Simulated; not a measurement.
Cr3BPd in space group Pm-3m (No. 221; Cr on 3c, Pd on 1a, B on 1b) at seven volumes, plane-wave PAW PBE, scaled uniformly. One row is withheld.

| V (Å³/atom) | P (GPa) |
|---|---|
| 10.820 | 24.62 |
| 11.177 | 15.04 |
| 11.534 | 6.91 |
| 11.891 | 0.01 |
| 12.247 | -5.86 |
| 12.604 | -10.84 |
| 12.961 | ? |

Fit the shown pressures and predict the withheld one.

Third-order Birch–Murnaghan: P = (3/2)B₀(x^(7/2) − x^(5/2))[1 + (3/4)(B′ − 4)(x − 1)] with x = (V₀/V)^(2/3). Least squares on the six rows gives V₀ = 11.891 Å³/atom, B₀ = 211.7 GPa, B′ = 4.40. At V = 12.961, x = 0.9442 and P = -15.10 GPa. The run itself gave -15.06 GPa.

The start of the workflow was typed in or built on a structure type; neither database checked (COD, Materials Project) lists it. Its standing as an ambient phase is unchecked. The PBE relaxation kept the symmetry of its start; its stability against distortions is not shown here. The workflow began spin-polarised and lost its moments. The volume moved by -19 % from the start of the relaxation. Its formation energy is positive at this level, so the cell may be metastable or incomplete.

Potentials: the earlier of the program's two PAW sets.
